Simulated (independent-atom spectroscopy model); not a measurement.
Simulated ion backscattering from a thin film (Rutherford cross sections with L'Ecuyer screening, mean atomic weights, no energy loss or resonances); ideal resolution, and atoms about as light as the ion give no peak. Conditions: 2.3 MeV ⁴He ions, scattering angle 165°.

Problem. Which composition gives this spectrum?

```
energy (keV)  relative intensity
         172                0.12
        1308                 2.8
        1404                15.0
        2132               100.0
```

In this model the signal per atom, relative to the largest, is 0.000620 for the peak at 172, 0.0284 for the peak at 1308, 0.0375 for the peak at 1404, 1.00 for the peak at 2132.

A. Li₂SiPb₃S₃
B. Li₂SiPb₂S₄
C. Li₂SiPbS₄
D. Li₂Si₂Pb₂S₃

Solution. C. Assignments: 172 Li, 1308 Si, 1404 S, 2132 Pb. Intensity over signal per atom gives Li 0.12/0.000620 ≈ 200, Si 2.8/0.0284 ≈ 100, S 15.0/0.0375 ≈ 400, Pb 100.0/1.00 ≈ 100, in the ratio 2 : 1 : 4 : 1.
